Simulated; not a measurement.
VBiO4: gradients before and after relaxing the atoms

Start: a COD entry (listed for 566 K), atoms as given.

Space group I4_1/a:1 (No. 88); a = 5.1470, c = 11.7216 Å.

```
site  Wyckoff  site symmetry       x       y       z
   V       4a           -4..  0.0000  0.5000  0.2500
  Bi       4b           -4..  0.5000  0.0000  0.2500
   O      16f              1  0.6375  0.2485  0.8284
```

One atom of each set is listed; the run and its k-mesh use a cell of 12 atoms with edges of 6.90, 6.90, 6.90 Å.

Level of theory: DFT, PBE, plane waves and PAW, scalar-relativistic, 420 eV cutoff, Γ-centred 6×6×6 k-points, Fermi–Dirac smearing 0.02 eV.

The largest force at the start is 0.26 eV/Å. Relaxing the ions at fixed cell moves them by 0.010 Å at most (atom 5, O) and 0.008 Å rms. End positions:

V (0.0000, 0.5000, 0.2500)
Bi (0.5000, 0.0000, 0.2500)
O (0.6394, 0.2491, 0.8286)

```tsv
site	moved (Å)	first shell before	first shell after	V_zz before (10²¹ V/m²)	η before
V	0.000	4 O at 1.73 Å	4 O at 1.73 Å	4.30	0.00
Bi	0.000	8 O at 2.45–2.49 Å	8 O at 2.44–2.49 Å	0.23	0.00
O	0.010	1 V at 1.73 Å	1 V at 1.73 Å	-3.93	0.32
```

(1) What are V_zz and η after the relaxation?

Answers

(1) 

| site | V_zz after | η after | change of V_zz |
| --- | --- | --- | --- |
| V | 4.35 | 0.00 | +0.05 |
| Bi | 0.83 | 0.00 | +0.60 |
| O | -3.94 | 0.34 | -0.01 |

The largest change of V_zz is on Bi, from 0.23 to 0.83. In per cent, |V_zz| changes by +1 on V, 0 on O (all sites that start above 0.5).

Spin–orbit coupling is left out, which by the program's warning shifts gradients at and beside heavy atoms such as Bi by some per cent, and by up to a factor of two.

Run times: of two timed runs behind this (inputs of 12 atoms), the shorter took 29 s of wall time and the longer 59 s, on one thread of Arm Neoverse V1. Launch command: `dft run input.yaml --threads 1 --pin off --max-ram 3072MiB --backend cpu --events-out ev --progress --plain --runs-dir out`. The hosts were shared, and the program was a development build.
